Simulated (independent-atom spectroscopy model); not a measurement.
Calculated thin-foil intensities (RBEB ionisation, xraylib yields and rates) for an ideal detector. Only a fixed set of main lines is modelled (Kα, Kβ; from Sc Lℓ, Lη, Lα, Lβ1-4,6,15, Lγ1-3; from Gd Mα and Mβ, which are rough), and Siegbahn partners within 80 eV are merged at their weighted mean. Lines under 0.5 % are left out. Conditions: 300 keV beam, spectrum up to 10 keV.

Task: Which composition gives this spectrum?

| energy (keV) | relative intensity |
| --- | --- |
| 0.525 | 100.0 |
| 0.615 | 4.4 |
| 0.628 | 1.2 |
| 0.705 | 41.7 |
| 0.718 | 11.9 |
| 0.792 | 2.4 |
| 2.010 | 50.8 |
| 2.136 | 2.3 |
| 6.400 | 59.7 |
| 7.058 | 8.0 |

In this model the signal per atom, relative to the largest, is 0.479 for the peak at 0.525, 1.00 for the peak at 6.400, 0.852 for the peak at 2.010.

A. Fe₂PO₅
B. Fe₂P₃O₁₀
C. FeP₃O₉
D. Fe₂P₂O₇

Result: D. Assignments: 0.525 O Kα1,2, 0.615 Fe Lℓ, 0.628 Fe Lη, 0.705 Fe Lα1,2, 0.718 Fe Lβ1, 0.792 Fe Lβ3,4, 2.010 P Kα1,2, 2.136 P Kβ1,3, 6.400 Fe Kα1,2, 7.058 Fe Kβ1,3. Intensity over signal per atom gives O 100.0/0.479 ≈ 210, Fe 59.7/1.00 ≈ 60, P 50.8/0.852 ≈ 60, in the ratio 7 : 2 : 2.
